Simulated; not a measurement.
Sn started on an I site in cubic perovskite CsSnI3, 40 atoms, charge −1

All numbers come from an electronic-structure code (PAW, plane waves, no spin–orbit coupling) at the single k point (¼, ¼, ¼) without its symmetry partners. The atoms were relaxed with PBEsol in a fixed cell; other functionals are single points on those atoms unless said otherwise. The valence top and gap of the host come from its small cell on a dense mesh, with the band extrema sought between the mesh points, lined up by the mean potential, PBEsol gap 0.15 eV, HSE06 gap 0.52 eV, r²SCAN gap 0.31 eV. The charge correction uses an assumed dielectric constant of 30.

Relaxed structure:

```
Cs Sn I
1.0
    12.31446    0.00000    0.00000
     0.00000   12.31446    0.00000
     0.00000    0.00000   12.31446
Cs Sn I
8 9 23
Direct
  0.02491 0.03138 0.01955
  0.00625 0.99212 0.51738
  0.02012 0.45992 0.99584
  0.01332 0.51127 0.50152
  0.46194 0.00869 0.01902
  0.51487 0.93638 0.50321
  0.47047 0.47223 0.97912
  0.50576 0.49746 0.44390
  0.26682 0.26405 0.28701
  0.23369 0.24023 0.71481
  0.24687 0.75763 0.26028
  0.24120 0.74500 0.76068
  0.75948 0.25756 0.24442
  0.74005 0.25173 0.73735
  0.75194 0.75776 0.24671
  0.74392 0.74806 0.75711
  0.32809 0.18002 0.50436
  0.25717 0.24687 0.00089
  0.22034 0.75407 0.01148
  0.26653 0.73665 0.50957
  0.74456 0.21466 0.99205
  0.76287 0.30754 0.49210
  0.77208 0.80904 0.00341
  0.73203 0.70879 0.50458
  0.00692 0.26196 0.25306
  0.98423 0.24763 0.74754
  0.99866 0.75509 0.28646
  0.99270 0.74855 0.72914
  0.50636 0.26425 0.22864
  0.48139 0.28549 0.67729
  0.49918 0.76179 0.23668
  0.49296 0.75367 0.78398
  0.24189 0.01083 0.27986
  0.23320 0.99540 0.77141
  0.25221 0.50944 0.24751
  0.22825 0.49654 0.75164
  0.75645 0.00789 0.29545
  0.74076 0.00324 0.70565
  0.74922 0.50970 0.20414
  0.74471 0.50237 0.80059
```

Chemical potentials μ are those of reference phases of the elements at zero temperature by the same functional (the usual solids, diamond for C, grey Sn, and the molecules H2, N2, O2, F2, Cl2, Br2 and S8).

| functional | E(defect) − E(host) − Σ nμ + q·E_VBM (eV) | monopole (eV) | alignment (eV) | formation energy at E_F = VBM (eV) | moment (μB) | wall time, shared host |
| --- | --- | --- | --- | --- | --- | --- |
| PBEsol | 3.23 | 0.06 | -0.11 | 3.18 | 0 (no spin) | 17 s on NVIDIA GB200 (relaxation) |

(1) Estimate the formation energy and moment that HSE06 gives on these atoms.

(2) How does the monopole term follow by hand for this cubic cell?

HSE06 one-electron levels near the gap (the ten most localised at most), from the host's valence top, not corrected for the charge's images:

```tsv
level (eV)	spin	filling	atoms sharing it	element of the atom with most weight
-0.12	both	2.00	4.8	Sn
```

r²SCAN one-electron levels near the gap (the ten most localised at most), from the host's valence top, not corrected for the charge's images:

| level (eV) | spin | filling | atoms sharing it | element of the atom with most weight |
| --- | --- | --- | --- | --- |
| -0.10 | both | 2.00 | 5.0 | Sn |

All elements are taken at their own reference at once; growth conditions shift these energies, within the limits that competing phases set.

The ideal cubic host may itself distort, and that gain is in these energies.

One k point and a cell of this size can leave errors of several tenths of an eV in such numbers.

Answers

(1) 3.76 eV at E_F = VBM (3.81 eV before the monopole term 0.06 eV and the alignment -0.11 eV), moment 0 (no spin). r²SCAN gives 3.59 eV.

(2) q²·α·e²/(4πε₀)/(2εL) with the Madelung constant α = 2.837 and e²/4πε₀ = 14.40 eV·Å: 1 × 2.837 × 14.40 / (2 × 30 × 12.314) = 0.06 eV.
